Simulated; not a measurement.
The relaxed structure here is a generated cell of Si2W: the first start was made by placing the elements on the sites of a structure type, and the end was not matched to a known phase here, so it may be hypothetical. Known forms of Si2W include space group No. 139.

The end point of a relaxation of Si2W. These are PBE (plane waves to 420 eV, PAW, scalar-relativistic) values and carry that method's errors.

```
CELL_PARAMETERS angstrom
      1.60990    -6.17356     0.00000
      1.60990     6.17356     0.00000
      0.00000     0.00000     4.20542
ATOMIC_POSITIONS crystal
  W  0.60048 0.39952 0.25000
  W  0.39952 0.60048 0.75000
  Si 0.26581 0.73419 0.25000
  Si 0.73419 0.26581 0.75000
  Si 0.93483 0.06517 0.25000
  Si 0.06517 0.93483 0.75000
```

Question: Determine the symmetry and give the standard cell with its independent sites.

Answer: Space group Cmcm (No. 63); a = 3.220 Å, b = 12.347 Å, c = 4.205 Å, α = β = γ = 90.00°

```csv
atom,site,symmetry,x,y,z
W,4c,m2m,0.0000,0.3995,0.2500
Si,4c,m2m,0.0000,0.7342,0.2500
Si,4c,m2m,0.0000,0.0652,0.2500
```

Question: Give the shortest distances between elements (the closest pairs, up to four, under 3.6 Å).

Answer: Si–W 2.60 Å; Si–Si 2.64 Å; W–W 3.22 Å.

Volume per atom: 13.93 Å³
Band gap: no gap (metallic)
Density of states at the Fermi level: about 0.31 states/eV/atom (0.05 eV Fermi–Dirac broadening, 12×12×9 k-mesh)

No spin polarisation in the result.

The run could not lose the symmetry of its start, so the end can be a saddle point.
